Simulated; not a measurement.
MoS₂:
```yaml
crystal:
  lattice:
    - [1.57655, 0.91022, 5.99819]
    - [-1.57655, 0.91022, 5.99819]
    - [0.00000, -1.82044, 5.99819]
  atoms:
    - { symbol: Mo, position: [0.99976, 0.99976, 0.99976] }
    - { symbol: S, position: [0.42002, 0.42002, 0.42002] }
    - { symbol: S, position: [0.24624, 0.24624, 0.24624] }
```

Relaxed with PBE+D3(BJ). Special points in fractions of this cell's reciprocal vectors: Γ (0.000, 0.000, 0.000); T (0.500, 0.500, 0.500); H2 (0.818, 0.182, 0.500); H0 (0.500, -0.182, 0.182); L (0.500, 0.000, 0.000); S0 (0.341, -0.341, 0.000); S2 (0.659, 0.000, 0.341); F (0.500, 0.000, 0.500).

### Question
List the band energies nearest the valence-band maximum at these points for PBE+D3(BJ) in a plane-wave PAW code.

### Answer
In eV from the valence-band maximum; about four levels below and three above (degenerate sets whole), none deeper than 8.9 eV; points with the same levels are listed once.

```json
[
 {"k": "Γ", "below": "-2.30 -2.30 -1.36 -1.09", "above": "1.94 1.94 2.36 2.36"},
 {"k": "T", "below": "-3.41 -3.41 -2.25 -2.25 0.00", "above": "2.08 2.08 2.17 2.17"},
 {"k": "H2", "below": "-4.46 -3.91 -2.88 -0.82", "above": "1.01 2.13 2.94"},
 {"k": "L", "below": "-4.05 -2.41 -1.61 -1.57", "above": "1.58 1.94 3.27"},
 {"k": "S0", "below": "-4.47 -3.79 -2.96 -0.80", "above": "0.98 2.14 2.91"},
 {"k": "F", "below": "-3.93 -3.11 -1.89 -1.37", "above": "1.52 2.10 2.90"}
]
```

Space group R3m. The PBE+D3(BJ) relaxation kept the symmetry of its start. No spin polarisation was allowed. Spin–orbit coupling is left out wherever it is not named.

Potentials: the later of the program's two PAW sets.
